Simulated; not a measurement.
A starting guess for Rb:

```yaml
crystal:
  lattice:
    - [-2.79500, 2.79500, 2.79500]
    - [2.79500, -2.79500, 2.79500]
    - [2.79500, 2.79500, -2.79500]
  atoms:
    - { symbol: Rb, position: [0.00000, 0.00000, 0.00000] }
```

### Question
What pressure does the unnamed program at the r²SCAN level (PAW) find here?

### Answer
0.3 GPa.

### Question
Cell and atoms are relaxed under the start's symmetry. What changes?

### Answer
The volume grows by 8.0 % and the energy changes by -6 meV/atom; space group Im-3m. Structure at the end of this first relaxation, on a coarse k-mesh:
```yaml
crystal:
  lattice:
    - [-2.86749, 2.86749, 2.86749]
    - [2.86749, -2.86749, 2.86749]
    - [2.86749, 2.86749, -2.86749]
  atoms:
    - { symbol: Rb, position: [0.00000, 0.00000, 0.00000] }
```

Symmetry was held in the r²SCAN relaxation.

Potentials: the later of the program's two PAW sets.
